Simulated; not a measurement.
Problem. Monolayer Ta$_{2}$CH$_{2}$O$_{2}$ (M2XT2 MXene (fcc sites)-type, P-3m1 in the vacuum cell, 7 atoms) is relaxed with r²SCAN+D4 (plane waves, PAW). What in-plane lattice and thickness result?

Solution. a = 3.183 Å; 6.86 Å between the outermost nuclei.

Electronic character: metallic. Work function: 2.58 eV. Gap with spin–orbit coupling: none. Bader charges: H +0.51, O -1.35, Ta +1.89, C -2.10 e.

The layer was typed in or built on a layer type; whether it exists free-standing was not checked. Symmetry was held in the r²SCAN+D4 relaxation; its stability against distortions is not shown here. The run is not spin-polarised. Spin–orbit coupling is left out wherever it is not named.

Potentials: the later of the program's two PAW sets.
